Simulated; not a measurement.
CoN:
```yaml
crystal:
  lattice:
    - [0.00000, 2.08073, 2.08073]
    - [2.08073, 0.00000, 2.08073]
    - [2.08073, 2.08073, 0.00000]
  atoms:
    - { symbol: Co, position: [0.00000, 0.00000, 0.00000] }
    - { symbol: N, position: [0.75000, 0.75000, 0.75000] }
```

Relaxed with LDA. Special points in fractions of this cell's reciprocal vectors: Γ (0.000, 0.000, 0.000); X (0.500, 0.000, 0.500); U (0.625, 0.250, 0.625); K (0.375, 0.375, 0.750); L (0.500, 0.500, 0.500); W (0.500, 0.250, 0.750).

Question: List the band energies nearest the Fermi level at Γ, X, U and K for plane-wave PAW LDA.

Answer: In eV from the Fermi level; about four levels below and up to three above (degenerate sets whole), none deeper than 8.9 eV; … stands for higher levels left out; points with the same levels are listed once.

```
k                          below             above
-  -----------------------------  ----------------
Γ  -6.33 -6.33 -6.33 -2.07 -2.07  3.36 3.36 3.36 …
X  -2.96 -1.52 -0.54 -0.52 -0.52                 …
U        -3.17 -1.90 -1.10 -0.03            0.46 …
```

Space group F-43m (zinc blende). The first step of the workflow began from a Materials Project structure, measured or hypothetical; the Crystallography Open Database copy checked does not list it. Its standing as an ambient phase is unchecked. The cell was relaxed with LDA under the symmetry of its start; whether a distortion lowers the energy is not shown. The run is not spin-polarised.

Potentials: the later of the program's two PAW sets.
